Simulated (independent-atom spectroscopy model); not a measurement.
Simulated survey. Each area is atoms × Dirac-Hartree-Slater cross section × dipole angular factor (unpolarised light) × TPP-2M mean free path, with flat transmission and tabulated elemental binding energies, so there are no chemical shifts. The TPP-2M gap parameter is set to 0, which shortens the paths if the solid is an insulator. At this photon energy non-dipole terms are ignored and TPP-2M is extrapolated. Listed are full shells bound by more than 14 eV, with kinetic energy above 150 eV and area above 1 % of the strongest (a doublet is listed only if both partners pass the cuts on binding and kinetic energy, and then whole if its stronger partner passes 1 %); Auger lines and the 2s levels of N, O and F are left out, and shallow levels are bands in real solids. Conditions: photon energy 5414.7 eV, 54.7° between source and analyser; density 7.738 g/cm³.

Question: Every element of the compound shows at least one peak. Which elements are present, and in what ratio?

```tsv
binding energy (eV)	relative intensity
20.0	6.3
36.0	2.6
66.2	7.2
68.0	3.9
110.8	11.1
142.6	29.9
188.0	1.7
271.0	27.2
284.2	1.8
286.0	15.1
378.6	14.0
852.7	51.0
870.0	27.2
1008.6	65.4
1189.6	80.2
1221.9	58.1
1544.0	100.0
1688.0	53.0
1881.0	41.0
```

In this model the signal per atom, relative to the largest, is 1.00 for the peak at 1544.0, 0.327 for the peak at 1008.6, 0.00838 for the peak at 188.0, 0.0183 for the peak at 284.2.

Answer: GdNi₂B₂C. Assignments: 20.0 Gd 5p, 36.0 Gd 5s, 66.2 Ni 3p3/2, 68.0 Ni 3p1/2, 110.8 Ni 3s, 142.6 Gd 4d, 188.0 B 1s, 271.0 Gd 4p3/2, 284.2 C 1s, 286.0 Gd 4p1/2, 378.6 Gd 4s, 852.7 Ni 2p3/2, 870.0 Ni 2p1/2, 1008.6 Ni 2s, 1189.6 Gd 3d5/2, 1221.9 Gd 3d3/2, 1544.0 Gd 3p3/2, 1688.0 Gd 3p1/2, 1881.0 Gd 3s. Intensity over signal per atom gives Gd 100.0/1.00 ≈ 100, Ni 65.4/0.327 ≈ 200, B 1.7/0.00838 ≈ 200, C 1.8/0.0183 ≈ 100, in the ratio 1 : 2 : 2 : 1.
